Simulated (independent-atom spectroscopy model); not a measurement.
## Simulated characterisation of GdGa₂

Density 7.711 g/cm³ (from a cell in the Crystallography Open Database); formula mass 297 g/mol; mass fractions Gd 53.0 %, Ga 47.0 %.

**X-ray optical constants.** Computed refractive index n = 1 − δ + iβ (Henke tables, independent atoms, no near-edge structure). The attenuation length counts photoabsorption alone, and no critical angle is given where β exceeds 0.3 δ.

```tsv
hν (eV)	δ	β	attenuation length (μm)	critical angle (°)
185	1.545e-02	1.386e-02	0.0385	–
277	8.384e-03	5.315e-03	0.0670	–
676.8	1.795e-03	5.147e-04	0.283	3.43
748	1.458e-03	3.753e-04	0.351	3.09
1253.6	4.356e-04	4.700e-04	0.167	–
1486.7	4.541e-04	2.800e-04	0.237	–
6930.3	2.565e-05	1.452e-06	9.80	0.410
20700	3.189e-06	1.415e-07	33.7	0.145
22162.9	2.780e-06	1.094e-07	40.7	0.135
```

The total electron density is 1.97 per Å³.

**Photoelectron survey.** Peak areas are calculated for a homogeneous solid (computed cross sections, dipole angular factors, TPP-2M paths, tabulated binding energies of the elements, no chemical shifts). The TPP-2M gap parameter is set to 0, which shortens the paths if the solid is an insulator. At this photon energy non-dipole terms are ignored and TPP-2M is extrapolated. Listed are full shells bound by more than 14 eV, with kinetic energy above 150 eV and area above 1 % of the strongest (a doublet is listed only if both partners pass the cuts on binding and kinetic energy, and then whole if its stronger partner passes 1 %); Auger lines and the 2s levels of N, O and F are left out, and shallow levels are bands in real solids.

Conditions: photon energy 2984.3 eV, 90° between source and analyser.

```tsv
binding energy (eV)	assignment	relative intensity
18.7	Ga 3d	3.4
20.0	Gd 5p	5.7
36.0	Gd 5s	2.1
100.0	Ga 3p3/2	15.8
103.5	Ga 3p1/2	8.3
142.6	Gd 4d	39.8
159.5	Ga 3s	14.3
271.0	Gd 4p3/2	24.2
286.0	Gd 4p1/2	12.3
378.6	Gd 4s	10.7
1116.4	Ga 2p3/2	99.3
1143.2	Ga 2p1/2	51.8
1189.6	Gd 3d5/2	100.0
1221.9	Gd 3d3/2	70.5
1299.0	Ga 2s	59.6
1544.0	Gd 3p3/2	64.1
1688.0	Gd 3p1/2	28.8
1881.0	Gd 3s	19.5
```

**Electron-excited X-ray lines.** Calculated thin-foil intensities (RBEB ionisation, xraylib yields and rates) for an ideal detector. Only a fixed set of main lines is modelled (Kα, Kβ; from Sc Lℓ, Lη, Lα, Lβ1-4,6,15, Lγ1-3; from Gd Mα and Mβ, which are rough), and Siegbahn partners within 80 eV are merged at their weighted mean. Lines under 0.5 % are left out.

Conditions: 200 keV beam, spectrum up to 10 keV.

Peaks as energy (keV) (assignment, relative intensity): 0.957 (Ga Lℓ, 5.2), 0.984 (Ga Lη, 2.2), 1.098 (Ga Lα1,2, 100.0), 1.125 (Ga Lβ1, 45.5), 1.185 (Gd Mα1,2, 28.6), 1.193 (Ga Lβ3,4, 5.6), 1.217 (Gd Mβ, 11.4), 5.362 (Gd Lℓ, 2.0), 6.050 (Gd Lη, 0.60), 6.054 (Gd Lα1,2, 49.4), 6.687 (Gd Lβ4, 4.3), 6.713 (Gd Lβ1, 22.2), 6.832 (Gd Lβ3, 6.1), 7.102 (Gd Lβ2,15, 8.4), 7.790 (Gd Lγ1, 3.9), 8.098 (Gd Lγ2,3, 2.5), 9.243 (Ga Kα1,2, 92.1).

**X-ray fluorescence.** Calculated with the Sherman equation for a thick sample under monochromatic light: primary fluorescence only, ideal detector. Only a fixed set of main lines is modelled (Kα, Kβ; from Sc Lℓ, Lη, Lα, Lβ1-4,6,15, Lγ1-3; from Gd Mα and Mβ, which are rough), and Siegbahn partners within 80 eV are merged at their weighted mean. Lines under 1 keV or 0.3 % are left out.

Conditions: 17.479 keV photons, incidence 60°, take-off 40° from the surface.

```tsv
energy (keV)	assignment	relative intensity	depth (μm)
1.098	Ga Lα1,2	0.35	0.49
5.362	Gd Lℓ	0.56	2.8
6.054	Gd Lα1,2	17.6	3.7
6.687	Gd Lβ4	3.0	4.5
6.713	Gd Lβ1	13.5	4.5
6.832	Gd Lβ3	4.4	4.7
7.102	Gd Lβ2,15	4.1	5.1
7.790	Gd Lγ1	1.8	3.4
8.098	Gd Lγ2,3	1.1	3.0
9.243	Ga Kα1,2	100.0	3.5
10.263	Ga Kβ1,3	17.4	4.3
```

The depth is the 1/e sampling depth of each line in this geometry.
